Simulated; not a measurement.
# Two states of GdSi₂Rh₂

```
Gd Rh Si
1.0
     0.00000    4.15829    0.00000
     4.15829    0.00000    0.00000
     2.07915    2.07915   -5.19932
Gd Rh Si
1 2 2
Direct
  0.00000 0.00000 0.00000
  0.75000 0.25000 0.50000
  0.25000 0.75000 0.50000
  0.38300 0.38300 0.23400
  0.61700 0.61700 0.76600
```

The numbers come from plane-wave PAW DFT: r2SCAN, 500 eV, 6×6×6 Γ-centred k points, cold occupations (width 0.0117 eV). Nothing was relaxed.

State A: Gd1 up (collinear spin). State B: no moments (no spin polarisation).

Question: Compare the two self-consistent states.

Answer: State A is lower by 1620.1 meV an atom at zero smearing.

| state | free energy (meV/atom) | largest moment in a small sphere (μB) | net moment (μB/cell) | gap on mesh (eV) | pressure (GPa) | largest force (eV/Å) |
| --- | --- | --- | --- | --- | --- | --- |
| A | 0.0 | 7.11 | 7.29 | metal | -13.5 | 1.66 |
| B | 1620.1 | 0.00 | 0.00 | metal | -11.9 | 1.93 |

Origin: a known structure type with other elements, at an estimated volume, so it need not be a known compound. Caveats: atoms or cell far from equilibrium; f shells without a U or exact exchange are poorly placed; open f shell without moments.

Of two timed runs behind this (inputs of 5 atoms), the shorter took 2.5 min of wall time and the longer 7.3 min, on one thread (processor not recorded). The program was a development build.
